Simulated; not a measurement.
ScCuO2 in space group R-3m (No. 166; Sc on 3b, Cu on 3a, O on 6c) at seven volumes, HSE06 in a plane-wave PAW code, shape and atoms relaxed at each. One row is withheld.

```csv
V (Å³/atom),P (GPa)
11.633,15.98
12.016,9.87
12.399,4.57
12.783,0.00
13.166,?
13.550,-7.33
13.933,-10.25
```

### Question
Fit the shown pressures and predict the withheld one.

### Answer
P = (3/2)B₀(x^(7/2) − x^(5/2))[1 + (3/4)(B′ − 4)(x − 1)] with x = (V₀/V)^(2/3). Least squares on the six rows gives V₀ = 12.784 Å³/atom, B₀ = 141 GPa, B′ = 3.91. At V = 13.166, x = 0.9806 and P = -3.92 GPa. The run itself gave -3.94 GPa.

The workflow started from a Materials Project entry (that database holds measured and hypothetical structures alike); the Crystallography Open Database files this formula in space group No. 166, but the cells were not matched. Whether it is the stable phase at ambient conditions was not checked. Symmetry was held in the HSE06 relaxation; whether a distortion lowers the energy is not shown. No spin polarisation was allowed.

Potentials: the later of the program's two PAW sets.
